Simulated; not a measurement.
ZnIn2O4:
```cif
data_In4O8Zn2
_chemical_formula_sum 'In4 Zn2 O8'
_space_group_name_H-M_alt 'I-4'
_space_group_IT_number 82
_space_group_name_Hall 'I -4'
_cell_length_a 4.69644
_cell_length_b 4.69644
_cell_length_c 10.02685
_cell_angle_alpha 90.000
_cell_angle_beta 90.000
_cell_angle_gamma 90.000
loop_
_atom_site_label
_atom_site_type_symbol
_atom_site_symmetry_multiplicity
_atom_site_Wyckoff_symbol
_atom_site_fract_x
_atom_site_fract_y
_atom_site_fract_z
_atom_site_occupancy
In1 In 2 b 0.00000 0.00000 0.50000 1
In2 In 2 d 0.50000 0.00000 0.25000 1
Zn1 Zn 2 a 0.00000 0.00000 0.00000 1
O1 O 8 g 0.27797 0.24025 0.38698 1
```
(The calculation used a cell of 7 atoms; values per cell refer to that cell.)

Relaxed with PBEsol.

**Question.** Decompose the optical modes at the zone centre into irreducible representations, and say which are infrared and Raman allowed.

**Answer.** Point group -4: Γ_opt = 3A + 5B + 5E. Infrared: B, E. Raman: A, B, E.

**Question.** Assign frequencies (DFPT, PBEsol in a plane-wave PAW code; without the LO–TO term).

**Answer.** E 103, B 117, E 144, B 205, E 283, A 286, B 314, E 460, B 508, A 534, E 544, B 546, A 603 cm⁻¹.

Subscripts of B labels follow the axes of the standard setting.

A made-up cell: these elements were put on the sites of a structure type; neither database checked (COD, Materials Project) lists it. Whether it is the stable phase at ambient conditions was not checked. The PBEsol relaxation kept the symmetry of its start; of distortions, only those at the zone centre were tested.

Potentials: the earlier of the program's two PAW sets. The files were generated under PBE; for other functionals the program regenerates the frozen cores, and for LDA and PBEsol the local potential too.
